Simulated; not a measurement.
**Question.** AlCr2C in space group P6_3/mmc (No. 194; Al on 2d, Cr on 4f, C on 2a) is relaxed with plane-wave PAW PBE. What lattice parameters of the conventional cell result?

**Answer.** a = 2.840 Å, c = 12.704 Å.

**Question.** Give the free coordinates with the occupied sites.

**Answer.** In one choice of origin and axes:

```tsv
atom	site	symmetry	x	y	z
Al	2d	-6m2	0.6667	0.3333	0.2500
Cr	4f	3m.	0.3333	0.6667	0.0843
C	2a	-3m.	0.0000	0.0000	0.0000
```

**Question.** Is it a metal or does it have a gap at this level?

**Answer.** No gap at this level.

The PBE relaxation kept the symmetry of its start. No spin polarisation was allowed.

Potentials: the later of the program's two PAW sets.
